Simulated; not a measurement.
CaZn2As2:
```
CELL_PARAMETERS angstrom
      4.18801     0.00000     0.00000
     -2.09400     3.62692     0.00000
      0.00000     0.00000     7.02992
ATOMIC_POSITIONS crystal
  As 0.33333 0.66667 0.25783
  As 0.66667 0.33333 0.74217
  Ca 0.00000 0.00000 0.00000
  Zn 0.33333 0.66667 0.63135
  Zn 0.66667 0.33333 0.36865
```

Relaxed with PBE. Special points in fractions of this cell's reciprocal vectors: Γ (0.000, 0.000, 0.000); M (0.500, 0.000, 0.000); K (0.333, 0.333, 0.000); A (0.000, 0.000, 0.500); L (0.500, 0.000, 0.500); H (0.333, 0.333, 0.500).

### Question
List the band energies nearest the valence-band maximum at these points for DFT-PBE with PAW potentials.

### Answer
In eV from the valence-band maximum; about four levels below and three above (degenerate sets whole), none deeper than 8.9 eV; points with the same levels are listed once.

```json
[
 {"k": "Γ", "below": "-1.35 -1.35 -0.07 0.00 0.00", "above": "0.39 0.88 2.13"},
 {"k": "M", "below": "-3.17 -2.40 -2.25 -1.45", "above": "0.70 2.54 2.64"},
 {"k": "K", "below": "-4.25 -2.52 -2.52 -2.31", "above": "2.67 2.90 2.90"},
 {"k": "A", "below": "-0.82 -0.82 -0.80 -0.80", "above": "0.48 1.67 2.60 2.60"},
 {"k": "L", "below": "-2.62 -2.52 -1.25 -1.23", "above": "1.16 1.56 1.90"},
 {"k": "H", "below": "-3.86 -2.96 -1.83 -1.83", "above": "1.83 1.83 3.59"}
]
```

Space group P-3m1. The workflow started from an entry of the Crystallography Open Database (COD). Its standing as an ambient phase is unchecked. The PBE relaxation kept the symmetry of its start; whether a distortion lowers the energy is not shown. Spin–orbit coupling is left out wherever it is not named.

Potentials: the later of the program's two PAW sets.
